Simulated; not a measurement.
Hf2SiB2:
```
Hf2SiB2
1.0
    3.14499     0.00000     0.00000
   -1.57250     2.72365     0.00000
    0.00000     0.00000     7.67033
Hf Si B
2 1 2
Direct
  0.33333   0.66667   0.72133
  0.33333   0.66667   0.27867
  0.00000   0.00000   0.00000
  0.00000   0.00000   0.50000
  0.66667   0.33333   0.50000
```

Relaxed with r²SCAN. Special points in fractions of this cell's reciprocal vectors: Γ (0.000, 0.000, 0.000); M (0.500, 0.000, 0.000); K (0.333, 0.333, 0.000); A (0.000, 0.000, 0.500); L (0.500, 0.000, 0.500); H (0.333, 0.333, 0.500).

### Question
List the band energies nearest the Fermi level at these points for plane-wave PAW r²SCAN.

### Answer
In eV from the Fermi level; about four levels below and three above (degenerate sets whole), none deeper than 8.9 eV; points with the same levels are listed once.

```
k                    below                above
-  -----------------------  -------------------
Γ  -2.91 -2.36 -2.24 -2.24  1.34 1.34 1.51 1.51
M  -4.28 -3.55 -2.22 -1.60       1.77 2.60 3.01
K  -2.90 -2.77 -2.33 -0.13       2.13 2.24 3.13
A  -4.97 -2.22 -2.22 -0.77       1.09 1.28 1.28
L  -3.15 -3.04 -2.84 -1.52       1.08 1.57 3.48
H  -2.80 -2.76 -2.59 -0.42       3.48 3.74 4.01
```

Space group P-6m2. The start of the workflow was typed in or built on a structure type; neither database checked (COD, Materials Project) lists it. Whether it is the stable phase at ambient conditions was not checked. The cell was relaxed with r²SCAN under the symmetry of its start; whether a distortion lowers the energy is not shown. The run is not spin-polarised. Spin–orbit coupling is left out wherever it is not named.

Potentials: the earlier of the program's two PAW sets. The files were generated under PBE; for other functionals the program regenerates the frozen cores, and for LDA and PBEsol the local potential too.
